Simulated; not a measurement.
NbAs4Ge2:
```
CELL_PARAMETERS angstrom
      3.76387     0.00000     0.00000
     -1.88193     3.25961     0.00000
      0.00000     0.00000    47.00000
ATOMIC_POSITIONS crystal
  As 0.33333 0.66667 0.39161
  Ge 0.66667 0.33333 0.41595
  As 0.66667 0.33333 0.46804
  Nb 0.00000 0.00000 0.50000
  As 0.66667 0.33333 0.53196
  Ge 0.66667 0.33333 0.58405
  As 0.33333 0.66667 0.60839
```
Free-standing layer in the xy plane with vacuum along z and no interaction between images.

Relaxed with PBE.

All from the unnamed program at the PBE level (PAW), unless another level is named. Give the electronic character.

metallic.

Give the work function.

4.96 eV.

Give the gap with spin–orbit coupling.

none.

Space group P-6m2 (MA2Z4 (prismatic core, outer Z over the empty site)-type). The layer was typed in or built on a layer type; whether it exists free-standing was not checked. Symmetry was held in the PBE relaxation; its stability against distortions is not shown here. The workflow began spin-polarised and lost its moments. The cell computed holds one magnetic atom, so no antiferromagnetic order was within reach. Scalar-relativistic: spin–orbit coupling is off unless named, which matters more the heavier the elements.

Potentials: the later of the program's two PAW sets.
